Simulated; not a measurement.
Total density of states per atom from PBEsol in a plane-wave PAW code, in 0.25 eV bins, energy from the Fermi level:

```
E (eV) | states/eV/atom
    -7.85 |  0.00
    -7.60 |  0.00
    -7.35 |  0.00
    -7.10 |  0.00
    -6.85 |  0.00
    -6.60 |  0.00
    -6.35 |  0.00
    -6.10 |  0.00
    -5.85 |  0.01
    -5.60 | # 0.02
    -5.35 | # 0.03
    -5.10 | # 0.05
    -4.85 | ### 0.15
    -4.60 | ######### 0.41
    -4.35 | ################ 0.72
    -4.10 | ####################### 1.01
    -3.85 | ############### 0.64
    -3.60 | ######### 0.38
    -3.35 | ######## 0.37
    -3.10 | ####### 0.32
    -2.85 | ######## 0.35
    -2.60 | ########## 0.42
    -2.35 | ########### 0.47
    -2.10 | ############ 0.54
    -1.85 | ############### 0.65
    -1.60 | ################# 0.73
    -1.35 | ###################### 0.97
    -1.10 | ########################### 1.17
    -0.85 | ############################## 1.32
    -0.60 | ################ 0.72
    -0.35 | ########## 0.44
    -0.10 | ## 0.09
     0.15 | ### 0.14
     0.40 | ####### 0.29
     0.65 | ########### 0.50
     0.90 | ################# 0.74
     1.15 | ##################### 0.93
     1.40 | ################## 0.77
     1.65 | ########## 0.43
     1.90 | ## 0.10
     2.15 | ## 0.07
     2.40 | ## 0.07
     2.65 | ## 0.08
     2.90 | ## 0.09
     3.15 | ## 0.11
     3.40 | ### 0.13
     3.65 | #### 0.18
     3.90 | ###### 0.26
     4.15 | ######### 0.37
     4.40 | ######### 0.41
     4.65 | ########## 0.44
```

### Question
Pick the material that matches.
A. HfC, P-6m2 (Hf on 1a, C on 1d)
B. SnC, CsCl type
C. HfO2, Pca2_1 (Hf on 4a, O on 4a, O on 4a)
D. Zr2C, P4/nmm (Zr on 2a, Zr on 2c, C on 2c)

### Answer
A, HfC, P-6m2 (Hf on 1a, C on 1d). Within 0.5 eV of the Fermi level: C 2p 56 %, Hf 5d 40 %. Projections are on Löwdin-orthogonalised atomic valence shells; empty p or d shells of many metals are not among them.

The start of the workflow was typed in or built on a structure type; neither database checked (COD, Materials Project) lists it. It is not the phase usual at ambient conditions (space group No. 225). The cell was relaxed with PBEsol under the symmetry of its start; its stability against distortions is not shown here. The run is not spin-polarised. Spin–orbit coupling is left out wherever it is not named.

Potentials: the earlier of the program's two PAW sets. The files were generated under PBE; for other functionals the program regenerates the frozen cores, and for LDA and PBEsol the local potential too.
